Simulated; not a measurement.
An input for a plane-wave PAW code:

```yaml
crystal:
  lattice:
    - [2.2515826907, 1.2999518725, 7.7389402092]
    - [-2.2515826907, 1.2999518725, 7.7389402092]
    - [0.0, -2.5999037451, 7.7389402092]
  atoms:
    - { symbol: Rb, position: [0.5, 0.5, 0.5] }
    - { symbol: Ac, position: [0.0, 0.0, 0.0] }
    - { symbol: Se, position: [0.263074672, 0.263074672, 0.263074672] }
    - { symbol: Se, position: [0.736925328, 0.736925328, 0.736925328] }
basis:
  ecutwfc: 600
  ecutrho_ratio: 5
kpoints:
  mp_grid: { grid: [4, 4, 4] }
hamiltonian:
  xc: lda
scf:
  occupations: { method: gaussian, width: 0.05 }
output:
  forces: true
  stress: true
  eigenvalues: true
relax:
  f_tol: 0.01
  max_steps: 40
  cell: { stress_tol: 0.1, fix: [volume] }
```

Launched as:
```sh
dft run input.yaml --threads 4 --pin off --max-ram 4096MiB --backend cpu --events-out ev --progress --plain --runs-dir out
```

This is a trial structure made by placing the elements on a prototype's sites, so it needn't be the stable form.

Question: Before reading the output: what should come out?

Answer: Energy lowered by 0.3 meV/atom, pressure 0.0 GPa, gap on the mesh 2.26 eV (LDA, scalar-relativistic).

Question: About how long does the run take on 4 threads of Arm Neoverse N1 (shared host), and how much memory does it need?

Answer: About 20 s, with a peak of 0.8 GiB.

What the program printed, in part:

```
Pseudopotentials: kind: paw
Pseudopotential: Rb, paw, valence charge 9, recommended cutoff 420 eV (normal), Rb.paw
Pseudopotential: Ac, paw, valence charge 21, recommended cutoff 590 eV (normal), Ac.paw
Pseudopotential: Se, paw, valence charge 16, recommended cutoff 420 eV (normal), Se.paw
Crystal: 4 atoms, lattice volume = 135.909 Å³
Basis set: ecut = 600 eV, 4531 PW (Γ), FFT grids on a1−a3, a2−a3, a3
Bands: 38, of which v1, the nominal top of the filled ones, is band 31 counted from 1 (30 counted from 0)
Symmetry: 12 space group operations
Space group: R-3m (ITA 166), of the structure as read, at distance tolerance 5.1e-5 Å
k-points: 13 of 64
Initial density: superposition of atomic densities (chi_scale 0.1, normalization cell, long waves kept (reshape's long-wave potential 0.01 eV rms))
Initial wavefunctions: pseudopotential atomic-orbital guess
Functional: x = slater, c = lda
```

SCF trace (energy estimate counted from the last row; the run made several SCF loops, for ionic steps, more bands or searches for a lower state, numbered loop.iteration):
```tsv
iteration	ΔE (eV)	density residual (eV)
1.1	-3.311	1.02e1
1.2	-0.393	6.79e-1
1.3	-0.061	1.47e-1
1.4	-2.2e-05	1.01e-2
1.5	1.4e-03	9.47e-4
1.6	1.4e-03	1.02e-4
1.7	1.3e-03	2.42e-6
1.8	1.2e-03	2.42e-7
1.9	1.2e-03	6.24e-9
2.1	-9.3e-04	3.42e-3
2.2	3.6e-04	4.12e-4
2.3	5.2e-04	9.26e-6
2.4	3.8e-04	1.29e-6
…	…	…
4.1	1.4e-04	7.48e-8
4.2	2.0e-06	1.70e-8
4.3	0.000	2.13e-9
4.4	0.000	1.15e-10
```

```
SCF converged after 4 iterations
Free energy (F): -29620.648027 eV
E sigma→0 (E₀):  -29620.648027 eV
Fermi energy:    7.934054 eV
--- Forces (eV/Å), atoms counted from 1 ---
  atom   1  Rb     0.00000000     0.00000000     0.00000000
  atom   2  Ac     0.00000000     0.00000000     0.00000000
  atom   3  Se     0.00000000     0.00000000     0.00051362
  atom   4  Se     0.00000000     0.00000000    -0.00051362
--- Stress (GPa, compression-positive) ---
        0.014873       0.000000       0.000000
        0.000000       0.014873       0.000000
        0.000000       0.000000      -0.005463
  P = ⅓ Tr σ = 0.0081 GPa (0.081 kbar)
--- Relaxed structure (3 steps of the walk, 3 accepted, 1 SCFs on fresh bases) ---
  F+E_penalty+E_count = -29620.64802699 eV   max|allowed force component| = 5.136e-4 eV/Å   (the final SCF, on the basis selected at the relaxed cell)
  cell:  # Å, volume = 135.9089 Å³
    - [2.25457, 1.30168, 7.71843]
    - [-2.25457, 1.30168, 7.71843]
    - [0.00000, -2.60336, 7.71843]
  atoms:
    - { symbol: Rb, position: [0.50000, 0.50000, 0.50000] }
    - { symbol: Ac, position: [0.00000, 0.00000, 0.00000] }
    - { symbol: Se, position: [0.26251, 0.26251, 0.26251] }
    - { symbol: Se, position: [0.73749, 0.73749, 0.73749] }
```

Semilocal functionals underestimate band gaps, commonly by a third or more. Spin–orbit coupling, which matters for such heavy elements, is left out.
